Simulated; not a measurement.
Cs (β-Sn type, I4_1/amd) at seven volumes, the unnamed program at the r²SCAN level (PAW), shape and atoms relaxed at each. One row is withheld.

```csv
V (Å³/atom),P (GPa)
113.682,0.19
117.429,0.12
121.177,0.05
124.925,0.00
128.673,?
132.420,-0.09
136.168,-0.13
```

Fit the shown pressures and predict the withheld one.

P = (3/2)B₀(x^(7/2) − x^(5/2))[1 + (3/4)(B′ − 4)(x − 1)] with x = (V₀/V)^(2/3). Least squares on the six rows gives V₀ = 124.826 Å³/atom, B₀ = 1.7 GPa, B′ = 3.54. At V = 128.673, x = 0.9800 and P = -0.05 GPa. The run itself gave -0.05 GPa.

The cell is a constructed one: a structure type filled with these elements; the Crystallography Open Database copy checked does not list it. It is not the phase usual at ambient conditions (space group No. 229). The r²SCAN relaxation kept the symmetry of its start; of distortions, only those at the zone centre were tested. Scalar-relativistic: spin–orbit coupling is off unless named, which matters more the heavier the elements.

Potentials: the later of the program's two PAW sets.
